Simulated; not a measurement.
A: MgSe (rock salt), a = b = c = 5.472 Å, α = β = γ = 90.00°
B: ZnS (zinc blende), a = 5.389 Å, b = 5.389 Å, c = 5.389 Å, α = 90.00°, β = 90.00°, γ = 90.00°
C: NiO (rock salt), a = 4.189 Å, b = 4.189 Å, c = 4.189 Å, α = 90.00°, β = 90.00°, γ = 90.00°
D: hypothetical ZrS2 (fluorite), a = b = c = 6.256 Å, α = β = γ = 90.00°

Scan: energy over volume and axial ratio (atoms clamped). One method and one kind of scan serve all of them; meshes and ranges differ. All were relaxed with their symmetry unable to fall. NiO is run spin-polarised and with no Hubbard U; the real compound is an antiferromagnetic insulator, a state that this run doesn't describe. Relaxed NiO ends ferromagnetic. ZrS2 is run without spin polarisation. ZrS2 was placed on the fluorite prototype; in this space group it isn't among the measured cells at hand, so it is a hypothetical phase, unless it forms under other conditions; the measured ambient cells at hand have space group No. 164. The magnetic order is the one the run started from; other orders were not tried. (This holds for the magnetic or f-shell members.)

Q: Order them by shear modulus C′ = (C11 − C12)/2 (fitted) (highest first) at the level r2SCAN (plane waves to 500 eV, PAW, scalar-relativistic).

A: C (127 GPa), D (95 GPa), A (44 GPa), B (22 GPa)

(Under strain, the slope of the energy per volume gives the stress and its curvature an elastic modulus.)
